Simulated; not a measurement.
GaN (rock salt), conventional cell a = b = c = 4.219 Å, α = β = γ = 90.00°. The calculation uses the primitive cell of 2 atoms, to which meshes and values per cell refer.

E(V) scan at fixed shape, V₀ the volume above. Symmetry pins the atoms to their sites.

Level of theory: PBEsol (plane waves to 420 eV, PAW, scalar-relativistic). k mesh 13×13×13 (Γ-centred), Fermi-Dirac smearing 0.05 eV. The energy includes the smearing's −TS. GaN was relaxed with its symmetry unable to fall. The relaxation of GaN began in Pnma and ended in this group. This is one of several known forms of GaN; the measured ambient cells at hand have space group No. 186 or 216. The zero of ΔE is the relaxed starting cell.

```tsv
V (Å³/cell)	ΔE (eV/atom)
15.78	0.240
16.28	0.157
16.78	0.095
17.28	?
17.78	0.021
18.28	0.005
18.78	0.000
19.28	0.005
19.78	?
20.28	?
20.78	0.064
21.29	0.095
21.79	0.131
```

Problem. Some entries are withheld; supply them.

Solution. 
- 17.28, ΔE (eV/atom): 0.051
- 19.78, ΔE (eV/atom): 0.018
- 20.28, ΔE (eV/atom): 0.038

(A scan under strain: stresses follow from slopes of the energy per volume, elastic moduli from its curvatures.)
